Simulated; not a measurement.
An input:

Input:
```yaml
crystal:
  lattice:
    - [4.1179613825, 0.0, 0.0]
    - [-2.0589806912, 3.566259169, 0.0]
    - [0.0, 0.0, 5.2401317868]
  atoms:
    - { symbol: Ni, position: [0.0, 0.0, 0.5] }
    - { symbol: Ni, position: [0.0, 0.0, 0.0] }
    - { symbol: Bi, position: [0.3333333333, 0.6666666667, 0.25] }
    - { symbol: Bi, position: [0.6666666667, 0.3333333333, 0.75] }
kpoints:
  mp_grid: { grid: [12, 12, 8] }
  band_path:
    path:
      - [[0.0, 0.0, 0.0], [0.5, 0.0, 0.0], [0.3333333333, 0.3333333333, 0.0], [0.0, 0.0, 0.0], [0.0, 0.0, 0.5], [0.5, 0.0, 0.5], [0.3333333333, 0.3333333333, 0.5], [0.0, 0.0, 0.5]]  # Γ-M-K-Γ-A-L-H-A
      - [[0.5, 0.0, 0.5], [0.5, 0.0, 0.0]]  # L-M
      - [[0.3333333333, 0.3333333333, 0.5], [0.3333333333, 0.3333333333, 0.0]]  # H-K
    npoints: 12
hamiltonian:
  xc: r2scan
  pseudopotentials: { kind: paw }
scf:
  n_extra_bands: 8
  convergence: { dr2_threshold: 0.0000000001 }
  occupations: { method: gaussian, width: 0.1 }
checkpoint: { write: metal.run }
output:
  forces: true
  stress: true
  eigenvalues: true
  cutoff_correction: 700 eV
  dos:
    e_range: [-15.0, 12.0]
    de: 0.05
    nscf_kmesh: { grid: [17, 17, 12] }
    projected: { site_lists: { cell: [Bi, Ni] } }
```

Task: How many symmetry operations and irreducible k-points will the run report?

Result: 24 operations, 95 of 1152 k-points.

Task: With a cutoff of 500 eV, how many plane waves at Γ?

Result: 1945.

It took roughly 110 core-seconds on shared server cores.

Space group P6_3/mmc (NiAs type). The first step of the workflow began from a Materials Project structure, measured or hypothetical; the Crystallography Open Database copy checked does not list it. Its standing as an ambient phase is unchecked. The r²SCAN relaxation kept the symmetry of its start; whether a distortion lowers the energy is not shown. The run is not spin-polarised. Scalar-relativistic: spin–orbit coupling is off unless named, which matters more the heavier the elements.

Potentials: the later of the program's two PAW sets.

The program is a plane-wave DFT code.
